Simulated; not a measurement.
The cell whose phonons are given is a generated cell of SnSe: the first start was made by placing the elements on the sites of a structure type, and the end was not matched to a known phase here, so it may be hypothetical. Known forms of SnSe include space group No. 62.

Phonons of a relaxed structure of SnSe by density-functional perturbation theory (low response-accuracy setting, no LO–TO term) at the zone centre. The numbers are results of PBE (plane waves to 420 eV, PAW, scalar-relativistic), not measurements. Γ-centred k-mesh 6×6×2, Fermi–Dirac smearing 0.05 eV. The values are rounded to 5 cm⁻¹; in metals and narrow-gap cells they move by 10 % and more with mesh and smearing.

```cif
data_Se6Sn6
_chemical_formula_sum 'Sn6 Se6'
_space_group_name_H-M_alt 'P 1'
_space_group_IT_number 1
_cell_length_a 5.12155
_cell_length_b 5.12155
_cell_length_c 17.56157
_cell_angle_alpha 90.000
_cell_angle_beta 90.000
_cell_angle_gamma 120.000
loop_
_space_group_symop_operation_xyz
  'x, y, z'
loop_
_atom_site_label
_atom_site_type_symbol
_atom_site_fract_x
_atom_site_fract_y
_atom_site_fract_z
_atom_site_occupancy
Sn1 Sn 0.00000 0.00000 0.01840 1
Sn2 Sn 0.00000 0.00000 0.51840 1
Sn3 Sn 0.66667 0.33333 0.84495 1
Sn4 Sn 0.33333 0.66667 0.34495 1
Sn5 Sn 0.66667 0.33333 0.18691 1
Sn6 Sn 0.33333 0.66667 0.68691 1
Se1 Se 0.00000 0.00000 0.85890 1
Se2 Se 0.00000 0.00000 0.35890 1
Se3 Se 0.66667 0.33333 0.68504 1
Se4 Se 0.33333 0.66667 0.18504 1
Se5 Se 0.66667 0.33333 0.02949 1
Se6 Se 0.33333 0.66667 0.52949 1
```

Space group P6₃mc (No. 186).

```json
[
 {"q": "Γ", "wavenumbers (cm⁻¹; i marks imaginary)": "0 (×3), 20 (×2), 25 (×2), 35 (×3), 40 (×2), 45 (×2), 60 (×2), 75, 80, 115 (×4), 120 (×4), 125 (×4), 135, 140, 150, 165, 170, 175"}
]
```

What do these wavenumbers say about the structure?

No instability shows at these points (nothing beyond 15i cm⁻¹, the threshold used here). Other wavevectors were not sampled, so this does not prove stability.

No spin polarisation in the result.
